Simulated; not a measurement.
GaCuSe$_{2}$:
```
CELL_PARAMETERS angstrom
      1.88020     1.08553     6.10664
     -1.88020     1.08553     6.10664
      0.00000    -2.17106     6.10664
ATOMIC_POSITIONS crystal
  Ga 0.00000 0.00000 0.00000
  Cu 0.50000 0.50000 0.50000
  Se 0.24682 0.24682 0.24682
  Se 0.75318 0.75318 0.75318
```

Relaxed with PBE. Special points in fractions of this cell's reciprocal vectors: Γ (0.000, 0.000, 0.000); T (0.500, 0.500, 0.500); H2 (0.812, 0.188, 0.500); H0 (0.500, -0.188, 0.188); L (0.500, 0.000, 0.000); S0 (0.344, -0.344, 0.000); S2 (0.656, 0.000, 0.344); F (0.500, 0.000, 0.500).

**Question.** List the band energies nearest the Fermi level at these points for PBE in a plane-wave PAW code.

**Answer.** In eV from the Fermi level; about four levels below and three above (degenerate sets whole), none deeper than 8.9 eV; points with the same levels are listed once.

| k | below | above |
|---|---|---|
| Γ | -0.95 -0.95 -0.94 -0.02 | 0.08 0.08 2.77 |
| T | -0.89 -0.89 -0.09 -0.09 | 2.21 2.94 5.02 5.02 |
| H2 | -2.08 -1.88 -1.43 -1.07 | 1.06 2.30 5.34 |
| L | -2.04 -2.03 -1.93 -1.22 -1.03 | 0.24 1.88 5.80 |
| S0 | -2.08 -1.83 -1.56 -1.03 | 1.03 2.97 4.46 |
| F | -2.46 -2.08 -2.03 -1.65 | 0.12 0.18 2.76 |

Space group R-3m. A made-up cell: these elements were put on the sites of a structure type; neither database checked (COD, Materials Project) lists it. It is not the phase usual at ambient conditions (space group No. 122). The cell was relaxed with PBE under the symmetry of its start; its stability against distortions is not shown here. No spin polarisation was allowed. Scalar-relativistic: spin–orbit coupling is off unless named, which matters more the heavier the elements.

Potentials: the later of the program's two PAW sets.
